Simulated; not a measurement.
ThTl3 in the AuCu3-type structure

**The experiment.** The Crystallography Open Database holds a cell as deposited of cubic ThTl3 (space group Pm-3m), temperature not stated (1970): a = 4.748 Å, 26.76 Å³/atom.

Method: PBEsol, scalar-relativistic; no spin polarisation; PAW, 420 eV, 8×8×8 k-mesh, Gaussian smearing of 0.05 eV. The datasets are the program's generated set soft_2.

```xyz
4
Lattice="4.7459 0.0000 0.0000 0.0000 4.7459 0.0000 0.0000 0.0000 4.7459" Properties=species:S:1:pos:R:3 pbc="T T T"
Th    0.0000    0.0000    0.0000
Tl    0.0000    2.3730    2.3730
Tl    2.3730    2.3730    0.0000
Tl    2.3730    0.0000    2.3730
```

The start was a prototype's sites filled with these elements; the Crystallography Open Database holds the compound in this structure.

The cell above was scaled in volume, its shape and atoms being fixed by the lattice's symmetry. Energies are counted from the cell above.

| V (Å³/atom) | ΔE (meV/atom) | P from the stress (GPa) |
| --- | --- | --- |
| 25.655 | 10.15 | 3.18 |
| 26.189 | 2.43 | 1.49 |
| 26.724 | 0.00 | 0.00 |
| 27.258 | 2.27 | -1.32 |
| 27.793 | 8.67 | -2.48 |

**Question.** Do the energies and the pressures agree? Compare −ΔE/ΔV between neighbouring points (1 meV/Å³ = 0.1602 GPa) with the mean of their pressures.

**Answer.** 
| interval (Å³/atom) | −ΔE/ΔV (GPa) | mean P (GPa) |
| --- | --- | --- |
| 25.65 to 26.19 | 2.3 | 2.3 |
| 26.19 to 26.72 | 0.7 | 0.7 |
| 26.72 to 27.26 | -0.7 | -0.7 |
| 27.26 to 27.79 | -1.9 | -1.9 |
They differ by 0.02 GPa at most.

**Question.** What do the two routes give for V0, B0 and B0′?

**Answer.** A third-order Birch–Murnaghan fit of the energies: V0 = 26.72 Å³/atom, B0 = 70 GPa, B0′ = 5.2. A polynomial of P in ln V, with B = −dP/d ln V at P = 0: V0 = 26.72 Å³/atom, B0 = 70 GPa, B0′ = 5.3.

B0·V0 = 70.1 GPa × 26.72 Å³ = 11.70 eV/atom sets the scale: near the minimum ΔE ≈ ½ B0 V0 x², with x = V/V0 − 1, and a pressure of 0.7 GPa squeezes the volume by about 1 %. At the ends of the curve: x = −4.0 % predicts 9.3 meV/atom and the run gives 10.1; x = +4.0 % predicts 9.4 meV/atom and the run gives 8.7. The lopsidedness is anharmonic: atoms resist being pushed together more than being pulled apart.

**Comparison.** The computed cell (4.746 Å, 26.72 Å³/atom) differs from the database's by −0.1 % in volume, about −0.0 % in length. Agreement this close is partly luck: the calculation is for a static lattice, the crystal has zero-point motion and thermal expansion, roughly 0.7 to 1.7 % in volume at 300 K (room temperature assumed) by Grüneisen's rule, γ·3k_BT/(B0·V0) with γ of 1 to 2.5.

For elements this heavy, spin–orbit coupling would shift levels and gaps; it isn't included here. The run is a metal.

Run times: 5 of the runs behind this (PBEsol single point; inputs of 4 atoms) needed 1.9 to 8.5 s of wall time each (median 2 s), on 4 threads (processor not recorded). Launch command: `dft run input.yaml --threads 4 --pin off --max-ram 4096MiB --backend cpu --events-out ev --progress --plain --runs-dir out`. The program was a development build.
